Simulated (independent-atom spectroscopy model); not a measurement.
# X-ray reflectivity of InP / SrTiO₃

Calculated: specular X-ray reflectivity by Parratt recursion with Névot-Croce roughness and Henke factors; no beam divergence or background; θ is the grazing angle of incidence, not 2θ. Photon energy 8047.8 eV; layers from the top.

```tsv
layer	density (g/cm³)	thickness (nm)	roughness of its top (nm)
InP	4.66	53.4	0.25
SrTiO₃	5.12	substrate	0.38
```

(θ (°), log₁₀ R): (0.070, -0.02), (0.090, -0.02), (0.110, -0.03), (0.130, -0.04), (0.150, -0.04), (0.170, -0.05), (0.190, -0.06), (0.210, -0.07), (0.230, -0.09), (0.250, -0.12), (0.270, -0.16), (0.290, -0.29), (0.310, -0.57), (0.330, -0.82), (0.350, -1.09), (0.370, -1.22), (0.390, -1.32), (0.410, -1.57), (0.430, -1.57), (0.450, -1.68), (0.470, -1.90), (0.490, -1.89), (0.510, -1.93), (0.530, -2.14), (0.550, -2.20), (0.570, -2.16), (0.590, -2.29), (0.610, -2.46), (0.630, -2.41), (0.650, -2.42), (0.670, -2.60), (0.690, -2.69), (0.710, -2.62), (0.730, -2.67), (0.750, -2.85), (0.770, -2.88), (0.790, -2.81), (0.810, -2.89), (0.830, -3.07), (0.850, -3.05), (0.870, -2.99), (0.890, -3.09), (0.910, -3.25), (0.930, -3.21), (0.950, -3.16), (0.970, -3.26), (0.990, -3.41), (1.010, -3.36), (1.030, -3.31), (1.050, -3.42), (1.070, -3.56), (1.090, -3.50), (1.110, -3.45), (1.130, -3.57), (1.150, -3.70), (1.170, -3.64), (1.190, -3.59), (1.210, -3.70), (1.230, -3.84), (1.250, -3.77)

The reflectivity stays below one half from 0.31° on. Away from its ends the grid shows 10 minima deeper than 0.02 in log₁₀ R, and log₁₀ R is -3.8 at 1.25°.
